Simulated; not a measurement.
Given:

Ru:
```
Ru
1.0
    2.69050     0.00000     0.00000
   -1.34525     2.33004     0.00000
    0.00000     0.00000     4.25101
Ru
2
Direct
  0.66667   0.33333   0.75000
  0.33333   0.66667   0.25000
```

This is the PBEsol-relaxed structure. Cartesian axes are those of the cell as given.

### Question
All from PBEsol (plane waves, PAW), unless another level is named. Estimate the Young's modulus.

### Answer
537 GPa.

### Question
Next, the elastic constants (relaxed ions, GPa)?

### Answer
C11 = 629, C12 = 204, C13 = 189, C33 = 707, C44 = 205.

### Question
And the highest zone-centre frequency?

### Answer
263 cm⁻¹.

Space group P6_3/mmc (hcp (Mg type)). The PBEsol relaxation kept the symmetry of its start; of distortions, only those at the zone centre were tested. No spin polarisation was allowed. As this level gives no gap, shear constants depend on the k-mesh and smearing (Fermi–Dirac, 0.1 eV here). As this level gives no gap, phonon frequencies hold no LO–TO term and depend on the k-mesh and smearing (Fermi–Dirac, 0.1 eV here).

Potentials: the earlier of the program's two PAW sets. The files were generated under PBE; for other functionals the program regenerates the frozen cores, and for LDA and PBEsol the local potential too.
